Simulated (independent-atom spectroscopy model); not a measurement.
# Electron backscattering and penetration of CeIn₅Rh

Material: CeIn₅Rh, density 8.166 g/cm³ (from a DFT-relaxed cell). Monte Carlo simulation with 6000 electron tracks, free-atom Dirac elastic cross sections and the Joy-Luo stopping power; no straggling, secondaries or channelling.

Beam tilt 70° from the normal.

| beam (keV) | backscatter coefficient | mean exit energy / beam energy | depth holding 99 % of tracks (nm) | median deposition depth (nm) | radius holding 90 % of exits (nm) |
| --- | --- | --- | --- | --- | --- |
| 3 | 0.62 | 0.79 | 56 | 12 | 34 |
| 15 | 0.66 | 0.84 | 640 | 160 | 360 |
| 30 | 0.65 | 0.85 | 2000 | 520 | 1100 |

Run: 1.1 s of CPU time on 1 thread of Intel(R) Xeon(R) Processor @ 2.60GHz (shared host), peak memory 0.87 GiB.
